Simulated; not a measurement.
A starting guess for Si3Ge:

```xyz
4
Lattice="3.8804 0.0000 0.0000 0.0000 3.8804 0.0000 0.0000 0.0000 5.4878" Properties=species:S:1:pos:R:3 pbc="T T T"
Si     1.9402     0.0000     4.1300
Si     0.0000     0.0000     0.0000
Si     0.0000     1.9402     1.3578
Ge     1.9402     1.9402     2.7439
```

Q: What pressure and largest force component does PBE in a plane-wave PAW code find here?

A: 2.1 GPa and 0.30 eV/Å.

Q: Cell and atoms are relaxed under the start's symmetry. What changes?

A: The volume grows by 2.5 % and the energy changes by -5 meV/atom; space group P-4m2. Structure at the end of this first relaxation, on a coarse k-mesh:
```xyz
4
Lattice="3.9163 0.0000 0.0000 0.0000 3.9163 0.0000 0.0000 0.0000 5.5211" Properties=species:S:1:pos:R:3 pbc="T T T"
Si     1.9581     0.0000     4.1734
Si     0.0000     0.0000     0.0000
Si     0.0000     1.9581     1.3478
Ge     1.9581     1.9581     2.7606
```

The start of the workflow was typed in or built on a structure type; neither database checked (COD, Materials Project) lists it. Whether it is the stable phase at ambient conditions was not checked. Symmetry was held in the PBE relaxation; its stability against distortions is not shown here.

Potentials: the later of the program's two PAW sets.
